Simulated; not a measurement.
ScZn, DFT, r2SCAN, all-electron LAPW, scalar-relativistic, run on 1 thread of Intel(R) Xeon(R) Processor @ 2.50GHz (Skylake/Cascade Lake) on a shared host.

The structure comes from a relaxation in the same program, started in the CsCl type. Whether it is a known phase or the ground state wasn't checked. The listed cell was then made from it by scaling, straining or moving an atom.

Command: `dft run input.yaml --threads 1 --pin off --max-ram 2048MiB --backend cpu --events-out ev --progress --plain --runs-dir out`

```yaml
crystal:
  lattice:
    - [3.3954340419, 0.0, 0.0]
    - [0.0, 3.3954340419, 0.0]
    - [0.0, 0.0, 3.3954340419]
  atoms:
    - { symbol: Sc, position: [0.0, 0.0, 0.0] }
    - { symbol: Zn, position: [0.5, 0.5, 0.5] }
kpoints:
  mp_grid: { grid: [11, 11, 11] }
scf:
  occupations: { method: fermi_dirac, width: 0.05 }
hamiltonian:
  xc: r2scan
  pseudopotentials: { kind: all_electron, lapw: { basis_error: 0.00025 } }
output:
  forces: true
  stress: true
  eigenvalues: true
```

Task: How large is the problem that the program sets up?

Result: 56 irreducible k-points, 341 plane waves at Γ, 20 bands.

Task: About how long does it take, and how much memory does it use?

Result: 40 s of wall time for 9 SCF iterations, with a peak of 0.48 GiB. Times on shared machines scatter by tens of per cent.

Task: And the same cell and mesh by PAW with the default files, asked for forces, stress, eigenvalues, efg, on the same hardware?

Result: 20 s, peak memory 0.46 GiB.

Task: And the same cell and mesh by crystal-made all-electron datasets, asked for forces, stress, eigenvalues, efg, on the same hardware?

Result: 38 s, peak memory 0.55 GiB.
